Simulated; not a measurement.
Pd:
```
Pd
1.0
    2.74937     0.00000     0.00000
   -1.37469     2.38103     0.00000
    0.00000     0.00000     4.59298
Pd
2
Direct
  0.66667   0.33333   0.75000
  0.33333   0.66667   0.25000
```
The run started spin-polarised and ended ferromagnetic.

Relaxed with r²SCAN.

**Question.** Tabulate the valence density and the electron localisation function along the shortest Pd–Pd contact (2.75 Å), plane-wave PAW r²SCAN.

**Answer.** 

| distance from Pd (Å) | density (e/Å³) | ELF |
|---|---|---|
| 0.27 | 12.43 | 0.36 |
| 0.41 | 10.19 | 0.48 |
| 0.55 | 6.96 | 0.54 |
| 0.69 | 3.75 | 0.52 |
| 0.82 | 1.68 | 0.42 |
| 0.96 | 0.80 | 0.30 |
| 1.10 | 0.46 | 0.22 |
| 1.24 | 0.33 | 0.19 |
| 1.37 | 0.29 | 0.19 |
| 1.51 | 0.33 | 0.19 |
| 1.65 | 0.46 | 0.22 |
| 1.79 | 0.80 | 0.30 |
| 1.92 | 1.68 | 0.42 |
| 2.06 | 3.75 | 0.52 |
| 2.20 | 6.96 | 0.54 |
| 2.34 | 10.19 | 0.48 |
| 2.47 | 12.43 | 0.36 |

The density is the valence pseudo-density with augmentation charge, so density and ELF within about 1 Å of a nucleus are not all-electron values.

Space group P6_3/mmc (hcp (Mg type)). The first step of the workflow began from a Materials Project structure, measured or hypothetical; the Crystallography Open Database copy checked does not list it. It is not the phase usual at ambient conditions (space group No. 225). Symmetry was held in the r²SCAN relaxation; its stability against distortions is not shown here. Magnetic state: ferromagnetic, the only order run, not a proven ground state. Other orbital occupations within this spin state were not tried.

Potentials: the later of the program's two PAW sets.
